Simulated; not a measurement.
## Equation of state of SrGa$_{2}$Te$_{4}$ and its gap

A database entry relaxed whole under r2SCAN (Cccm):

```
Sr Ga Te
1.0
     3.38641   -5.89289    0.00000
     3.38641    5.89289    0.00000
     0.00000    0.00000   11.84759
Sr Ga Te
2 4 8
Direct
  0.50000 0.50000 0.25000
  0.50000 0.50000 0.75000
  0.75767 0.23965 0.00000
  0.24233 0.76035 0.00000
  0.23965 0.75767 0.50000
  0.76035 0.24233 0.50000
  0.00000 0.50000 0.32838
  0.50000 0.00000 0.17162
  0.00000 0.50000 0.67162
  0.50000 0.00000 0.82838
  0.81400 0.65677 0.00000
  0.18600 0.34323 0.00000
  0.65677 0.81400 0.50000
  0.34323 0.18600 0.50000
```

The cell was scaled uniformly, its shape held, and the atoms relaxed at each volume with plane-wave PAW DFT (r2SCAN, 500 eV, 6×6×4 Γ-centred mesh, fermi-dirac occupations of width 0.020 eV; no spin, no spin-orbit coupling). One row is withheld.

| volume (Å³/atom) | energy over the lowest (meV/atom) | pressure (GPa) | gap over mesh and path (eV) |
| --- | --- | --- | --- |
| 31.749 | 11.2 | 1.86 | 0.535 |
| 32.424 | 4.8 | 1.17 | 0.644 |
| 33.100 | 1.2 | 0.56 | 0.727 |
| 33.775 | 0.0 | 0.01 | 0.776 |
| 34.451 | ? | ? | ? |
| 35.126 | 4.0 | -0.93 | 0.866 |

Fit the pressures of the other rows to the third-order Birch-Murnaghan form.

With f = [(V₀/V)^(2/3) − 1]/2 and P = 3B₀f(1 + 2f)^(5/2)[1 + 3(B₀′ − 4)f/2], least squares gives V₀ = 33.79 Å³ an atom, B₀ = 26.1 GPa and B₀′ = 4.5; the rows miss the fit by less than 0.01 GPa. The slope of the energies differs from these pressures by less than 0.05 GPa.

How does the gap move with volume?

It runs from 0.54 eV at the smallest volume to 0.87 eV at the largest, not along one parabola: a band edge changes its place in the zone on the way, so no one slope is given.

What does the withheld row hold?

The fit gives -0.49 GPa at 34.451 Å³; the run gave -0.49 GPa and 1.0 meV an atom. Its gap is 0.821 eV.

Caveats: the shape of the cell was held, so B₀ is an upper bound where the axes differ in stiffness; 0 K, fixed nuclei; the symmetry was kept, and this need not be the phase that is stable at 0 K; one mesh for all volumes; r2SCAN gaps lie as a rule under measured ones; no spin-orbit coupling, which narrows gaps of heavier elements; pressure is positive in compression.

Time and hardware: 7 timed runs behind this (inputs of 14 atoms) took 3.3 to 7.7 min of wall time each (median 7 min), on 4 threads of Intel Xeon Platinum 8259CL (Skylake/Cascade Lake). Launch command: `dft run input.yaml --threads 4 --pin off --max-ram 10240MiB --backend cpu --events-out ev --progress --plain --runs-dir out`. The hosts were shared, so the times are rough. The program was a development build.
